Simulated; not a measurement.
TePb (rock salt, space group No. 225) at seven volumes, the unnamed program at the PBE level (PAW), scaled uniformly. One row is withheld.

```
V (Å³/atom)  P (GPa)
-----------  -------
32.239          4.49
33.302          2.74
34.365          1.26
35.427          0.00
36.490             ?
37.553         -1.97
38.616         -2.73
```

### Question
Fit the shown pressures and predict the withheld one.

### Answer
P = (3/2)B₀(x^(7/2) − x^(5/2))[1 + (3/4)(B′ − 4)(x − 1)] with x = (V₀/V)^(2/3). Least squares on the six rows gives V₀ = 35.429 Å³/atom, B₀ = 38.5 GPa, B′ = 4.49. At V = 36.490, x = 0.9805 and P = -1.06 GPa. The run itself gave -1.06 GPa.

Space group Fm-3m (rock salt). The cell was relaxed with PBE under the symmetry of its start. The volume moved by -18 % from the start of the relaxation. Scalar-relativistic: spin–orbit coupling is off unless named, which matters more the heavier the elements.

Potentials: the later of the program's two PAW sets.
